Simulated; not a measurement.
## zincblende-structured CmAs

Level of theory: DFT, PBE+U (U_eff = 4 eV on Cm 5f), scalar-relativistic, collinear spin; plane waves to 420 eV with PAW datasets, 6×6×3 k-mesh, Gaussian smearing of 0.05 eV. The datasets are the program's generated set soft_2.

```xyz
4
Lattice="0.0000 3.3113 3.3113 6.6227 3.3113 3.3113 6.6227 6.6227 0.0000" Properties=species:S:1:pos:R:3 pbc="T T T"
Cm    0.0000    0.0000    0.0000
As    1.6557    1.6557    1.6557
Cm    3.3113    3.3113    0.0000
As    4.9670    4.9670    1.6557
```

The start was a prototype's sites filled with these elements. The Crystallography Open Database lists the compound in space group Fm-3m (rock salt), so this is a trial structure.

Magnetic state: antiferromagnetic, site spin moments Cm 6.84, -6.84 μB.

**Question.** Which orbitals make up the states within about 0.6 eV of each band edge?

**Answer.** Valence edge: As 4p 76 %, Cm 6d 19 %. Conduction edge: Cm 6d 85 %. Shares are among the projected shells; the gap is 1.30 eV.

Density of states (tetrahedra, averaged over 0.5 eV; states/eV per cell of 4 atoms; energy in eV from the Fermi level):

```tsv
E (eV)	DOS
-5.60	28.0
-5.10	0.0
-4.60	0.0
-4.10	0.0
-3.60	0.0
-3.10	1.7
-2.60	6.1
-2.10	1.5
-1.60	9.2
-1.10	5.3
-0.60	0.2
-0.10	0.0
0.40	0.0
0.90	3.0
1.40	3.4
1.90	7.3
2.40	25.5
2.90	6.6
3.40	5.6
3.90	1.7
```

Formal charges Cm³⁺, As³⁻ leave Cm³⁺ with an open 5f⁷ shell. A part-filled shell gives a gap only if something splits it: here on each such atom exchange fills one spin channel and leaves the other empty, so the half-filled shell acts almost as a closed one, and the gap is 1.30 eV.

Crossing the gap moves an electron from the anion's filled p shell to the metal's empty orbitals, as in polar semiconductors.

Hund's first rule gives Cm³⁺ with 7 f electrons 7 unpaired spins, a spin moment of 7 μB; the run has 6.84 μB on Cm (atomic spheres) and 7.06 f electrons on orthogonalised orbitals. The moment is close to the ion's, so in this run the shell is localised and nearly fully polarised.

These numbers lack spin–orbit coupling. The run wasn't fully tested for a lower electronic state. Site moments are of spin, integrated over atomic spheres.

Run time: a run of the calculation behind this (4 atoms in its input, 2 SCF iterations) needed 4.3 min of wall time on 2 threads of Arm Neoverse V1, with a peak memory of 2.1 GiB. Launch command: `dft run input.yaml --threads 2 --pin off --max-ram 3072MiB --backend cpu --events-out ev --progress --plain --runs-dir out`. The host was shared with other jobs. The program was a development build.
